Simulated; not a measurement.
CeNi₅:
```
CeNi5
1.0
    4.84634     0.00000     0.00000
   -2.42317     4.19705     0.00000
    0.00000     0.00000     3.94947
Ce Ni
1 5
Direct
  0.00000   0.00000   0.00000
  0.33333   0.66667   0.00000
  0.66667   0.33333   0.00000
  0.50000   0.00000   0.50000
  0.50000   0.50000   0.50000
  0.00000   0.50000   0.50000
```
Starting moments (μB, in the order of the atoms Ce Ni Ni Ni Ni Ni): -0.7 0.3 0.3 0.4 0.4 0.4.

Relaxed with r²SCAN. Special points in fractions of this cell's reciprocal vectors: Γ (0.000, 0.000, 0.000); M (0.500, 0.000, 0.000); K (0.333, 0.333, 0.000); A (0.000, 0.000, 0.500); L (0.500, 0.000, 0.500); H (0.333, 0.333, 0.500).

List the band energies nearest the Fermi level at these points for r²SCAN in a plane-wave PAW code.

In eV from the Fermi level; about four levels below and three above (degenerate sets whole), none deeper than 8.9 eV; points with the same levels are listed once.

```tsv
k	below	above
Γ ↑	-0.49 -0.49 -0.42 -0.09	0.32 0.59 0.59
M ↑	-1.28 -1.18 -1.12 -0.49	0.08 0.76 0.83
K ↑	-1.00 -1.00 -0.61 -0.49	0.85 0.85 0.86
A ↑	-0.44 -0.44 -0.42 -0.41 -0.41	0.64 0.64 0.72
L ↑	-1.04 -0.81 -0.45 -0.34	0.04 0.71 0.72
H ↑	-1.20 -1.20 -1.01 -0.82 -0.82	0.29 0.29 0.41
Γ ↓	-0.95 -0.70 -0.70 -0.44	0.09 0.11 0.11
M ↓	-0.90 -0.87 -0.78 -0.73	0.18 0.33 0.37
K ↓	-0.98 -0.98 -0.58 -0.58 -0.28	0.35 0.46 0.46
A ↓	-0.51 -0.51 -0.46 -0.46	0.29 0.29 0.49
L ↓	-0.51 -0.51 -0.34 -0.10	0.29 0.33 0.47
H ↓	-0.81 -0.81 -0.81 -0.54 -0.10 -0.10	0.33 0.33 0.37
```

Space group P6/mmm. The workflow started from an entry of the Crystallography Open Database (COD). Whether it is the stable phase at ambient conditions was not checked. Symmetry was held in the r²SCAN relaxation, and the spin order does not lower it; whether a distortion lowers the energy is not shown. Magnetic state: ferrimagnetic, the only order run, not a proven ground state. Real CeNi₅ is a paramagnet without ordered moments, so the spin splitting here belongs to the r²SCAN state. Caveat: open 4f shells can settle in a state that is not the lowest. Other orbital occupations within this spin state were not tried. No Hubbard U is applied. Scalar-relativistic: spin–orbit coupling is off unless named, which matters more the heavier the elements.

Potentials: the later of the program's two PAW sets.
